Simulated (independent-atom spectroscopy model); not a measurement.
Model calculation of the specular X-ray reflectivity by Parratt recursion with Névot-Croce roughness and Henke factors; no beam divergence or background; θ is the grazing angle of incidence, not 2θ. Photon energy 8047.8 eV (λ = 1.5406 Å).

Question: A film of Fe lies on InP (density 4.81 g/cm³, roughness 0.84 nm). What thickness, density and surface roughness give this curve?

(θ (°), log₁₀ R): (0.090, -0.03), (0.130, -0.04), (0.170, -0.06), (0.210, -0.08), (0.250, -0.10), (0.290, -0.14), (0.330, -0.20), (0.370, -0.38), (0.410, -0.87), (0.450, -1.03), (0.490, -1.46), (0.530, -1.63), (0.570, -1.64), (0.610, -2.02), (0.650, -2.23), (0.690, -2.11), (0.730, -2.29), (0.770, -2.69), (0.810, -2.64), (0.850, -2.58), (0.890, -2.83), (0.930, -3.15), (0.970, -3.03), (1.010, -3.00), (1.050, -3.26), (1.090, -3.54), (1.130, -3.42), (1.170, -3.40), (1.210, -3.64), (1.250, -3.89), (1.290, -3.80), (1.330, -3.77), (1.370, -3.98), (1.410, -4.22), (1.450, -4.17), (1.490, -4.14), (1.530, -4.31), (1.570, -4.54), (1.610, -4.53), (1.650, -4.50), (1.690, -4.64), (1.730, -4.86), (1.770, -4.89), (1.810, -4.86), (1.850, -4.97), (1.890, -5.17), (1.930, -5.24), (1.970, -5.22), (2.010, -5.31), (2.050, -5.49)

Answer: The curve was made with thickness 26 nm, density 7.46 g/cm³ and roughness 0.6 nm. In a fit the fringe spacing fixes the thickness, the fringe contrast, and the critical angle where the film's is the higher one, the density, and the decay at high angle the roughness. Three successive clear minima on this grid, from 1.41° to 1.77°, give λ/(2Δsin θ) ≈ 25 nm without a refraction correction.
